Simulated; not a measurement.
Au (fcc (Cu type)), relaxed and computed with several functionals (plane waves, PAW).

| functional | a (Å) |
|---|---|
| PBEsol | 4.082 |
| r²SCAN+D4 | 4.108 |
| LDA | 4.046 |
| PBE+D3(BJ) | 4.102 |
| r²SCAN | 4.124 |
| PBE | 4.157 |

All cells were relaxed under the symmetry of their starts (and spin orders); stability against distortions was not tested throughout. Scalar-relativistic: spin–orbit coupling is off unless named, which matters more the heavier the elements.

Potentials: the earlier of the program's two PAW sets. The files were generated under PBE; for other functionals the program regenerates the frozen cores, and for LDA and PBEsol the local potential too.

The program is a plane-wave DFT code.
